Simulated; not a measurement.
**Order or clustering in the alloy of ZnO and MgO, share of MgO 0.625**

Calculated with an electronic-structure code (density functional theory, PAW, plane waves); no spin–orbit coupling unless a column names it. Wurtzite supercells of 96 atoms, Mg30Zn18O48, each with another arrangement on the 48 mixed sites. Cell lengths and atoms (angles held) were relaxed with PBEsol at the single k point (¼, ¼, ¼) without its symmetry partners; HSE06 is a single point at the single k point (¼, ¼, ¼) without its symmetry partners. A random alloy has 0.469 of its neighbour pairs on the mixed sites unlike.

```csv
cell,made as,"unlike share, first neighbours",second neighbours
A,unlike neighbours preferred,0.569,0.361
B,quasirandom,0.472,0.472
C,random,0.500,0.472
D,clustered,0.319,0.472
```

**Question.** Which arrangement is likely lowest, and does the alloy prefer like or unlike neighbours?

**Answer.** PBEsol: A; HSE06: A.

| cell | PBEsol (meV per atom above the lowest) | HSE06 (meV per atom above the lowest) | volume per atom (Å³) |
| --- | --- | --- | --- |
| A | 0.0 | 0.0 | 11.84 |
| B | 1.1 | 1.1 | 11.84 |
| C | 0.8 | 0.8 | 11.84 |
| D | 3.2 | 3.2 | 11.85 |

By PBEsol the spread is 0.31 eV for the cell, 17 meV per atom of the rarer kind; kT is 26 meV at 300 K and 86 meV at 1000 K. The PBEsol energy falls as the share of unlike first neighbours grows (correlation -1.00), so within this cell unlike neighbours are preferred, though by less than kT at 300 K.

One sample of each arrangement in one small cell. Such cells bear on short-range order within one coherent crystal, not on whether the alloy separates into two; ordered cells could also gain by a change of shape or angles that was held.

Cost: 8 timed runs behind this (inputs of 96 atoms) needed 11 to 63 s of wall time each (median 31 s), on one NVIDIA H100 GPU, with 4 threads of AMD EPYC 7R13. Launch command of the longest: `dft run in.yaml --threads 4 --pin off --max-ram 38950MiB --runs-dir r --events-out ev --progress --plain --backend cuda --devices 0, --max-vram 37GiB`. The hosts were shared with other jobs. The program was a development build.
